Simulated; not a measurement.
Input:

BaZrO₃:
```cif
data_Ba2O6Zr2
_chemical_formula_sum 'Ba2 Zr2 O6'
_space_group_name_H-M_alt 'P 1'
_space_group_IT_number 1
_cell_length_a 5.94683
_cell_length_b 5.94683
_cell_length_c 5.94683
_cell_angle_alpha 120.015
_cell_angle_beta 120.015
_cell_angle_gamma 89.974
loop_
_space_group_symop_operation_xyz
  'x, y, z'
loop_
_atom_site_label
_atom_site_type_symbol
_atom_site_fract_x
_atom_site_fract_y
_atom_site_fract_z
_atom_site_occupancy
Ba1 Ba 0.75000 0.25000 0.50000 1
Ba2 Ba 0.25000 0.75000 0.50000 1
Zr1 Zr 0.00000 0.00000 0.00000 1
Zr2 Zr 0.50000 0.50000 0.00000 1
O1 O 0.75000 0.75000 0.00000 1
O2 O 0.25000 0.25000 0.00000 1
O3 O 0.24285 0.74285 0.98571 1
O4 O 0.75715 0.25715 0.01429 1
O5 O 0.74285 0.75715 0.50000 1
O6 O 0.25715 0.24285 0.50000 1
```

This is the r²SCAN-relaxed structure.

Task: All from r²SCAN in a plane-wave PAW code, unless another level is named. Give the highest zone-centre frequency (without LO–TO term).

Result: 99.1 meV.

Task: And the bulk modulus (Birch–Murnaghan fit)?

Result: 159 GPa.

Space group I4/mcm (nearly cubic perovskite). The cell lies within 0.15 Å of space group Pm-3m (cubic perovskite), so the lower symmetry may be a remainder of the relaxation. The cell was relaxed with r²SCAN under the symmetry of its start. The run is not spin-polarised. Spin–orbit coupling is left out wherever it is not named.

Potentials: the later of the program's two PAW sets.
